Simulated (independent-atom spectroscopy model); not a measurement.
Angle-resolved photoemission from 1.4 nm LiF on SiO₂

Calculated: angle-resolved photoelectron peak ratio of a uniform film on a substrate, with effective attenuation lengths from TPP-2M inelastic mean free paths (nominal band gaps) corrected for elastic scattering by the single-scattering albedo, Dirac-Hartree-Slater cross sections, magic-angle geometry in the dipole approximation. Angles are from the surface normal. Film LiF (2.54 g/cm³) on SiO₂ (2.2 g/cm³), photon energy 5414.7 eV, peaks F 1s (film) and Si 1s (substrate).

Attenuation lengths: 13.8 nm for the film peak in the film, 10.8 nm for the substrate peak in the film and 8.08 nm in the substrate.

The ratio is R = R∞·[1 − exp(−d/(L_f cos θ))]/exp(−d/(L_s cos θ)), with L_f and L_s the first two lengths and R∞ = 0.8130 the ratio of the bulk signals, which holds the third.

```tsv
emission angle (°)	film/substrate ratio
0	0.0895
10	0.0910
20	0.0958
30	0.105
40	0.120
45	0.131
50	0.146
55	0.166
```
